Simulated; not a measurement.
CaF2:
```xyz
12
Lattice="5.9040 0.0000 0.0000 0.0000 3.5643 0.0000 0.0000 0.0000 6.9526" Properties=species:S:1:pos:R:3 pbc="T T T"
Ca     1.4790     0.8911     6.1992
Ca     4.4250     2.6732     0.7534
Ca     1.4730     2.6732     2.7229
Ca     4.4311     0.8911     4.2297
F      2.8439     0.8911     1.1313
F      3.0601     2.6732     5.8213
F      0.1081     2.6732     4.6076
F      5.7959     0.8911     2.3450
F      3.7907     2.6732     2.9500
F      2.1133     0.8911     4.0026
F      5.0654     0.8911     6.4263
F      0.8387     2.6732     0.5263
```

Relaxed with PBEsol. Independent-particle spectrum: no excitons, no local fields, no scissors shift; 0.1 eV broadening; ε₁ of the summed bands alone.

Tabulate the dielectric function from the unnamed program at the PBEsol level (PAW).



```csv
E (eV),ε₁ xx,ε₂ xx,ε₁ yy,ε₂ yy,ε₁ zz,ε₂ zz
0.0,2.31,0.00,2.30,0.00,2.32,0.00
0.4,2.31,0.00,2.30,0.00,2.32,0.00
0.8,2.31,0.00,2.31,0.00,2.33,0.00
1.2,2.32,0.00,2.31,0.00,2.33,0.00
1.6,2.33,0.00,2.32,0.00,2.35,0.00
2.0,2.35,0.00,2.34,0.00,2.36,0.00
2.4,2.36,0.00,2.35,0.00,2.38,0.00
2.8,2.38,0.00,2.38,0.00,2.40,0.00
3.2,2.41,0.00,2.40,0.00,2.42,0.00
3.6,2.44,0.00,2.43,0.00,2.45,0.00
4.0,2.48,0.00,2.46,0.00,2.49,0.00
4.4,2.52,0.00,2.51,0.00,2.53,0.00
4.8,2.57,0.00,2.56,0.00,2.58,0.00
5.2,2.63,0.00,2.62,0.00,2.64,0.00
5.6,2.70,0.00,2.69,0.00,2.72,0.00
6.0,2.79,0.00,2.78,0.00,2.81,0.00
6.4,2.91,0.00,2.89,0.00,2.92,0.00
6.8,3.05,0.00,3.03,0.00,3.07,0.00
7.2,3.25,0.00,3.22,0.00,3.27,0.00
7.6,3.56,0.00,3.52,0.00,3.60,0.01
8.0,4.02,0.26,3.94,0.27,3.96,0.30
8.4,4.44,0.49,4.28,0.48,4.32,0.50
8.8,5.35,1.17,5.11,0.87,5.26,1.14
9.2,5.18,2.88,5.24,3.17,5.61,2.73
9.6,4.39,3.68,4.42,3.48,2.82,3.48
10.0,2.25,4.15,3.88,4.03,3.67,3.14
10.4,2.44,4.22,2.22,5.16,2.86,5.58
10.8,1.29,4.41,1.76,4.26,1.62,4.20
11.2,0.19,4.04,0.06,4.65,0.59,4.48
11.6,-0.51,2.99,-0.94,3.09,-0.25,3.57
12.0,-0.37,2.51,-0.68,2.24,-0.34,2.58
```

From ε at 9.7 eV (xx: 4.33 + 4.37i), find n, k, the normal reflectivity and the absorption coefficient.

n = 2.29, k = 0.954, R = 22 %, α = 2kE/ħc = 940000 cm⁻¹.

With all bands, ε∞ without local fields is 2.57 (xx), 2.57 (yy), 2.58 (zz). DFPT, with local fields, gives 2.48 (xx), 2.48 (yy), 2.48 (zz).

Space group Pnma. The first step of the workflow began from a Materials Project structure, measured or hypothetical; the Crystallography Open Database copy checked does not list it. It is not the phase usual at ambient conditions (space group No. 225). Symmetry was held in the PBEsol relaxation; phonons on a q-mesh show no instability.

Potentials: the later of the program's two PAW sets.
